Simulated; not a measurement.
According to plane-wave PAW LDA, ZnSe in the rock salt structure (Fm-3m) relaxes to a = 5.213 Å. Zn has 6 nearest neighbours from 2.61 Å (octahedral); Se has 6 nearest neighbours from 2.61 Å (octahedral). Its formation energy from the elements is -405 meV/atom, with no fitted shifts.

Electronic character: metallic (no gap).

An equation-of-state fit gives a bulk modulus of 89.5 GPa. The relaxed-ion elastic constants in GPa are C11 = 151, C12 = 59.0, C44 = 40.7. The elastic constants imply a Debye temperature near 320 K. The highest mode at Γ lies at 93 cm^-1.

This is a known high-pressure phase of the composition, computed here at zero pressure and temperature. The LDA relaxation kept the symmetry of its start; its stability against distortions is not shown here. As this level gives no gap, shear constants depend on the k-mesh and smearing (Fermi–Dirac, 0.1 eV here). As this level gives no gap, phonon frequencies hold no LO–TO term and depend on the k-mesh and smearing (Fermi–Dirac, 0.1 eV here). The references are the lowest solids computed at this level, not always the standard phases. Spin–orbit coupling is left out wherever it is not named.

Potentials: the earlier of the program's two PAW sets. The files were generated under PBE; for other functionals the program regenerates the frozen cores, and for LDA and PBEsol the local potential too.
